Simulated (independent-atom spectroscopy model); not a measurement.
# Simulated characterisation of Ag₂PdO₂

Density 8.673 g/cm³ (from a cell in the Crystallography Open Database); formula mass 354 g/mol; mass fractions Ag 60.9 %, Pd 30.0 %, O 9.0 %.

**X-ray optical constants.** Calculated from Henke scattering factors for independent atoms, n = 1 − δ + iβ; rough below about 100 eV and near edges. The attenuation length counts photoabsorption alone, and no critical angle is given where β exceeds 0.3 δ.

| hν (eV) | δ | β | attenuation length (μm) | critical angle (°) |
| --- | --- | --- | --- | --- |
| 66.2 | 1.011e-01 | 1.420e-01 | 0.0105 | – |
| 153 | 2.652e-02 | 3.828e-03 | 0.168 | 13.2 |
| 197 | 1.477e-02 | 3.446e-03 | 0.145 | 9.85 |
| 392.4 | 1.337e-03 | 2.273e-03 | 0.111 | – |
| 524.9 | 2.086e-03 | 2.888e-03 | 0.0651 | – |
| 699 | 2.130e-03 | 1.719e-03 | 0.0821 | – |
| 929.7 | 1.517e-03 | 7.287e-04 | 0.146 | – |
| 2984.3 | 1.466e-04 | 1.365e-05 | 2.42 | 0.981 |
| 4510.8 | 7.444e-05 | 1.621e-05 | 1.35 | 0.699 |
| 8047.8 | 2.459e-05 | 1.975e-06 | 6.21 | 0.402 |

The total electron density is 2.30 per Å³.

**Core-loss edges.** Simulated for a thin specimen: atoms × partial cross section (first Born approximation, Dirac-Hartree-Slater continuum), single scattering, no white lines or giant resonances. Listed are K, p, d and f edges from 35 to 3200 eV; where a pair is split by more than 0.35 of the window only the lower edge is given, and overlap of windows is ignored.

Conditions: 100 keV beam, collection semi-angle 50 mrad, window 100 eV.

```csv
edge (eV),assignment,relative intensity,cross section (b)
51,"Pd N2,3",67.5,149000
58,"Ag N2,3",100.0,110000
335,"Pd M4,5",11.2,24600
368,"Ag M4,5",20.6,22700
532,O K,2.6,2880
532,"Pd M2,3",1.7,3820
573,"Ag M2,3",3.0,3350
3173,Pd L3,0.038,83.4
```

**Electron mean free paths.** Computed with TPP-2M (inelastic) and free-atom Dirac partial waves (elastic, transport); the effective attenuation length for overlayers is L = λ(1 − 0.738 ω) with albedo ω = λ/(λ + λ_tr). The TPP-2M gap parameter is set to 0, which shortens the paths if the solid is an insulator. Both formulas are extrapolated above 2 keV.

TPP-2M valence count per formula unit: 44; free-electron plasmon energy 29.9 eV.

```tsv
energy (eV)	inelastic λ (nm)	elastic (nm)	transport (nm)	albedo	attenuation length (nm)
100	0.441	0.252	0.601	0.423	0.303
283	0.674	0.475	1.24	0.353	0.498
407	0.842	0.574	1.64	0.340	0.631
500	0.964	0.639	1.93	0.333	0.727
1200	1.81	0.994	5.02	0.265	1.46
2000	2.69	1.30	9.58	0.219	2.25
3000	3.71	1.63	16.7	0.182	3.21
5000	5.63	2.20	34.8	0.139	5.05
```

**Photoelectron survey.** Simulated without chemical shifts from Dirac-Slater cross sections, dipole angular factors and TPP-2M paths; analyser transmission is flat. The TPP-2M gap parameter is set to 0, which shortens the paths if the solid is an insulator. At this photon energy non-dipole terms are ignored and TPP-2M is extrapolated. Listed are full shells bound by more than 14 eV, with kinetic energy above 150 eV and area above 1 % of the strongest (a doublet is listed only if both partners pass the cuts on binding and kinetic energy, and then whole if its stronger partner passes 1 %); Auger lines and the 2s levels of N, O and F are left out, and shallow levels are bands in real solids.

Conditions: photon energy 5414.7 eV, 45° between source and analyser.

```
binding energy (eV)  assignment  relative intensity
               50.9    Pd 4p3/2                 2.2
               55.7    Pd 4p1/2                 1.2
               58.3    Ag 4p3/2                 4.9
               63.7    Ag 4p1/2                 2.8
               87.1       Pd 4s                 1.6
               97.0       Ag 4s                 3.5
              335.2    Pd 3d5/2                 4.5
              340.5    Pd 3d3/2                 3.2
              368.3    Ag 3d5/2                10.4
              374.0    Ag 3d3/2                 7.3
              532.0        O 1s                 3.9
              532.3    Pd 3p3/2                12.9
              559.9    Pd 3p1/2                 7.2
              573.0    Ag 3p3/2                27.9
              603.8    Ag 3p1/2                15.5
              671.6       Pd 3s                 7.7
              719.0       Ag 3s                16.1
             3173.0    Pd 2p3/2                49.0
             3330.0    Pd 2p1/2                26.0
             3351.0    Ag 2p3/2               100.0
             3524.0    Ag 2p1/2                52.4
             3604.0       Pd 2s                17.3
             3806.0       Ag 2s                32.8
```
